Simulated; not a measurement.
MgO (rock salt, Fm-3m) at seven volumes, plane-wave PAW PBEsol, scaled uniformly. One row is withheld.

```
V (Å³/atom)  P (GPa)  gap on the k-mesh (eV)
-----------  -------  ----------------------
8.513          18.03                    5.58
8.794          11.06                    5.24
9.075           5.10                    4.92
9.355          -0.01                    4.62
9.636              ?                       ?
9.917          -8.14                    4.08
10.197        -11.36                    3.84
```

Task: Fit the shown pressures and predict the withheld one.

Result: P = (3/2)B₀(x^(7/2) − x^(5/2))[1 + (3/4)(B′ − 4)(x − 1)] with x = (V₀/V)^(2/3). Least squares on the six rows gives V₀ = 9.355 Å³/atom, B₀ = 157 GPa, B′ = 4.12. At V = 9.636, x = 0.9805 and P = -4.37 GPa. The run itself gave -4.38 GPa.

Task: Do the same for the gap.

Result: A parabola in y = ln(V/V₀) gives E_g = 4.62 + (-9.6)y + (6)y² eV; at y = 0.0296 that is 4.34 eV. The run gave 4.34 eV.

Symmetry was held in the PBEsol relaxation; phonons on a q-mesh show no instability.

Potentials: the later of the program's two PAW sets.
